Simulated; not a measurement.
Input:

Input:
```yaml
crystal:
  lattice:
    - [-1.6524858256, 1.6524858256, 1.6524858256]
    - [1.6524858256, -1.6524858256, 1.6524858256]
    - [1.6524858256, 1.6524858256, -1.6524858256]
  atoms:
    - { symbol: Ta, position: [0.0, 0.0, 0.0] }
kpoints:
  mp_grid: { grid: [17, 17, 17] }
  band_path:
    path:
      - [[0.0, 0.0, 0.0], [0.5, -0.5, 0.5], [0.0, 0.0, 0.5], [0.0, 0.0, 0.0], [0.25, 0.25, 0.25], [0.5, -0.5, 0.5]]  # Γ-H-N-Γ-P-H
      - [[0.25, 0.25, 0.25], [0.0, 0.0, 0.5]]  # P-N
    npoints: 18
hamiltonian:
  xc: r2scan
  pseudopotentials: { kind: paw }
scf:
  n_extra_bands: 8
  convergence: { dr2_threshold: 0.0000000001 }
  occupations: { method: gaussian, width: 0.1 }
checkpoint: { write: metal.run }
output:
  forces: true
  stress: true
  eigenvalues: true
  cutoff_correction: 700 eV
  dos:
    e_range: [-15.0, 12.0]
    de: 0.05
    nscf_kmesh: { grid: [26, 26, 26] }
    projected: { site_lists: { cell: [Ta] } }
```

Output (shortened):

```
Pseudopotential: Ta, paw, valence charge 13
Functional definition: r2SCAN
Crystal: 1 atoms, lattice volume = 18.050 Å³
Basis set: ecut = 500 eV, 459 PW (Γ), exchange–correlation on 96×96×96 points (64 copies of the dense FFT grid, shifted against one another)
Bands: 15, of which v1, the nominal top of the filled ones, is band 7 counted from 1 (6 counted from 0)
Symmetry: 48 space group operations
Space group: Im-3m (ITA 229), of the structure as read, at distance tolerance 2.6e-5 Å
k-points: 165 of 4913
SCF iter   1: F=—  HF=-9944.304180 eV  |F-HF|=—  |Δ(HF+E_count)|=         —  Δρ=6.11e-3  dr2=1.73e-3  dr2_τ=1.53e-2  ethr=1.77e-3  ⟨swp⟩=5.4  Hψ=13475  notcnv=0  defer=51
preconditioner: auto → none
SCF iter   2: F=—  HF=-9944.321313 eV  |F-HF|=—  |Δ(HF+E_count)|=   1.71e-2  Δρ=3.54e-3  dr2=7.15e-4  dr2_τ=2.20e-4  ethr=1.33e-5  ⟨swp⟩=2.6  Hψ=5635  notcnv=0  defer=383
SCF iter   3: F=—  HF=-9944.322124 eV  |F-HF|=—  |Δ(HF+E_count)|=   8.11e-4  Δρ=6.16e-4  dr2=3.26e-5  dr2_τ=2.26e-5  ethr=5.50e-6  ⟨swp⟩=2.6  Hψ=3095  notcnv=0  defer=383
SCF iter   4: F=—  HF=-9944.322121 eV  |F-HF|=—  |Δ(HF+E_count)|=   3.67e-6  Δρ=1.67e-4  dr2=2.75e-6  dr2_τ=1.06e-6  ethr=2.51e-7  ⟨swp⟩=2.8  Hψ=3131  notcnv=0  defer=383
SCF iter   5: F=—  HF=-9944.322120 eV  |F-HF|=—  |Δ(HF+E_count)|=   6.54e-7  Δρ=6.45e-5  dr2=4.03e-7  dr2_τ=7.88e-8  ethr=2.11e-8  ⟨swp⟩=1.6  Hψ=2460  notcnv=0  defer=383
SCF iter   6: F=—  HF=-9944.322120 eV  |F-HF|=—  |Δ(HF+E_count)|=   2.38e-7  Δρ=2.98e-6  dr2=7.81e-10  dr2_τ=2.31e-10  ethr=3.10e-9  ⟨swp⟩=2.3  Hψ=2953  notcnv=0  defer=383
SCF iter   7: F=—  HF=-9944.322120 eV  |F-HF|=—  |Δ(HF+E_count)|=  6.11e-10  Δρ=2.26e-6  dr2=6.33e-10  dr2_τ=7.57e-11  ethr=1.00e-12  ⟨swp⟩=9.2  Hψ=10248  notcnv=0
SCF iter   8: F=-9944.322120 eV  HF=-9944.322120 eV  |F-HF|=7.28e-12  |Δ(HF+E_count)|=  1.13e-10  Δρ=4.69e-7  dr2=2.49e-11  dr2_τ=3.09e-12  ethr=1.00e-12  ⟨swp⟩=2.9  Hψ=7718  notcnv=0
SCF 1 converged in 8 iterations: F = -9944.322120 eV  dr2 = 2.49e-11
NSCF: frozen V_eff on 110 k-points
NSCF: frozen V_eff on 511 k-points
SCF converged after 8 iterations
Free energy (F): -9944.322120 eV
Harris-Foulkes:  -9944.322120 eV  (|F-HF|=7.28e-12)
Internal energy: -9944.315580 eV  (E = F + TS)
E sigma→0 (E₀):  -9944.318850 eV
Entropy (-TS):   -0.006540 eV (-6.540 meV/atom)
Estimated correction to a cutoff of 700 eV: -0.003318 eV
Fermi energy:    18.443818 eV
--- Per-component energies (eV) ---
  E_band       = -117.075559
  E_kinetic    = 366.917177
  E_local      = -548.798912  (includes V_loc(G=0)·N_el)
  E_nonlocal   = 14.988993
  E_hartree    = 190.564019
  E_xc         = -204.399164
  E_vxc        = -222.049554  (∫ρ·V_xc dr)
  E_paw        = -8422.998450  (= ΣΔE_a)
  E_vpaw       = -120.481385  (= ΣTr[D̂ρ^β])
  E_aug_tail   = 0.000085  (compensation charges beyond the density's cutoff)
  E_vtau       = 11.219934  (kinetic-family band-sum trace: ∫τ·v_τ [+ j·A + Jᵃ·Aᵃ] dr)
  E_ewald      = -1339.833048
  E_core_change = -0.756280  (= ΣΔE_core)
  E_smearing   = -0.006540  (= −TS)
  E_closure    = 0.000000  (closes the sum)
  Σ components = -9944.322120   (vs F -9944.322120, Δ=0.00e0)
  [band-id]    e_kinetic+e_local+e_nonlocal+2·e_hartree+e_vxc+e_vpaw+e_augmentation_tail+e_vtau = -117.075623   (vs E_band -117.075559, Δ=-6.41e-5)
--- Forces (eV/Å), atoms counted from 1 ---
  atom   1  Ta     0.00000000     0.00000000     0.00000000
  max |Σ_I F_I| component: 0.0 eV/Å
--- Stress (GPa, compression-positive) ---
       -0.003259       0.000000       0.000000
        0.000000      -0.003259       0.000000
        0.000000       0.000000      -0.003259
  P = ⅓ Tr σ = -0.0033 GPa (-0.033 kbar)
--- Band table (eV; the first three rows and the last of 165) ---
  k-point 0: bands = ["-50.4686", "-15.7360", "-15.7360", "-15.7360", "10.1529", "19.2807", "19.2807", "19.2807", "22.7586", "22.7586", "33.7116", "33.7116", "33.7116", "45.3177", "45.3177"]
  k-point 1: bands = ["-50.4644", "-15.7810", "-15.7497", "-15.7363", "10.3133", "19.1737", "19.2480", "19.4371", "22.5815", "22.7572", "33.8565", "33.9903", "34.1337", "43.8838", "44.7146"]
  k-point 2: bands = ["-50.4523", "-15.9084", "-15.7889", "-15.7370", "10.7762", "18.8821", "19.1096", "19.9007", "22.2278", "22.7635", "34.2119", "34.7947", "35.1770", "41.9492", "43.2707"]
  k-point 164: bands = ["-50.2518", "-16.5860", "-16.5779", "-16.5779", "14.5527", "14.5698", "24.9838", "24.9838", "25.4506", "27.1258", "28.0257", "28.0257", "35.6097", "41.8437", "41.9689"]
```

Cost: about 17 core-seconds (a rough figure) on shared cores.

Symmetry was held in the r²SCAN relaxation. No spin polarisation was allowed. Spin–orbit coupling is left out wherever it is not named.

Potentials: the later of the program's two PAW sets.

The program is a plane-wave DFT code.
